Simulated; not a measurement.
MnCuO$_{2}$:
```xyz
4
Lattice="2.7987 1.4449 0.0000 -2.7987 1.4449 0.0000 -1.3991 0.0000 5.6917" Properties=species:S:1:pos:R:3 pbc="T T T"
Mn     0.0000     0.0000     0.0000
Cu    -0.6996     1.4449     2.8459
O     -0.6218     1.4449     4.6677
O     -0.7773     1.4449     1.0241
```
The run started spin-polarised and ended ferromagnetic.

Relaxed with r²SCAN.

Problem. Map the spin density (μB/Å³) on the plane through (0.000, 0.000, 0.000) spanned by u = [1, -1, 1] and v = [-1, 1, 1] in lattice vectors, from plane-wave PAW r²SCAN.

Solution. x is the fraction of u, y of v (the angle between them is 87°; rows are the nearest grid lines); atoms in the plane: Mn at (0.00, 0.00), Mn at (0.50, 0.50), Cu at (0.00, 0.50), Cu at (0.50, 0.00), O at (0.21, 0.61), O at (0.71, 0.11), O at (0.29, 0.89), O at (0.79, 0.39).
```
|984100000000000000000000000000001489|
|321000000000000000000000000000000123|
|110000000000000000000000000000000001|
|000000000000000000000000000000000000|
|000000000000000000000000000000000000|
|000000000000000000000000000000000000|
|000000000000000000000000000000000000|
|000000000000000000000000000000000000|
|000000000000000000000000000000000000|
|000000000000000000000000000000000000|
|000000000000000001100000000000000000|
|000000000000000257642000000000000000|
|000000000000000246752000000000000000|
|000000000000000001100000000000000000|
|000000000000000000000000000000000000|
|000000000000000000000000000000000000|
|000000000000000000000000000000000000|
|000000000000000000000000000000000000|
|000000000000000000000000000000000000|
|000000000000000000000000000000000000|
|000000000000000000000000000000000000|
|100000000000000000000000000000000011|
|321000000000000000000000000000000123|
|984100000000000000000000000000001489|
```
Scale: ten equal steps from -0.070 (start of '0') to 8.18 (end of '9'), in the order '0123456789'; x runs from 0.000 to 1.00, y from 0.000 (bottom) to 1.00 (top).

The density is the valence pseudo-density with augmentation charge, so density and ELF within about 1 Å of a nucleus are not all-electron values.

Space group C2/m. The first step of the workflow began from a Materials Project structure, measured or hypothetical; the Crystallography Open Database copy checked does not list it. Whether it is the stable phase at ambient conditions was not checked. Symmetry was held in the r²SCAN relaxation; its stability against distortions is not shown here. Magnetic state: ferromagnetic, the only order run, not a proven ground state. Other orbital occupations within this spin state were not tried. No Hubbard U is applied.

Potentials: the later of the program's two PAW sets.
